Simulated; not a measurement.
## How far is this AuCl from the hull?

Method: DFT PBE, scalar-relativistic, plane waves, PAW. All cells share a 420 eV cutoff and Γ-centred k meshes spaced at most about 0.3 Å⁻¹ (about 0.25 or finer for metals, 2π included). No spin polarisation.

The zero of energy is the elements' standard structures at the same level (Cl₂ as a molecule); no fitted shifts are applied.

These are static total energies at zero pressure. No dispersion correction is applied, so the spacing and binding between layers, chains or molecules are poorly described (P6/mmm), and this can change margins and order among such cells. These runs have no spin–orbit coupling, which can matter for Au.

The competitors are the elements and 4 reference phases of this chemical system (from databases or known types: AuCl, AuCl2, AuCl3, AuCl4), relaxed at the same level; other known phases may be missing.

The candidate was reached from: random cell.

```
CELL_PARAMETERS angstrom
3.74061 0.00000 0.00000
-1.87030 3.23946 0.00000
0.00000 0.00000 4.63391
ATOMIC_POSITIONS crystal
Au 0.00000 0.00000 0.50000
Cl 0.00000 0.00000 0.00000
```

Task: Where does it stand against these competitors?

Result: Not the lowest form: another structure of the same formula lies lower. Its formation energy is 0.089 eV/atom. The lowest competing phase at this composition is this:

| phase | space group | source | share of atoms | ΔE_f (eV/atom) |
| --- | --- | --- | --- | --- |
| AuCl | I4_1/amd (No. 141) | Materials Project | 1.0000 | -0.252 |

The candidate lies 0.34 eV/atom above this phase. The candidate matches no cell in the subsets of the Crystallography Open Database and the Materials Project at hand. A phase this far over the hull is unlikely to be made.
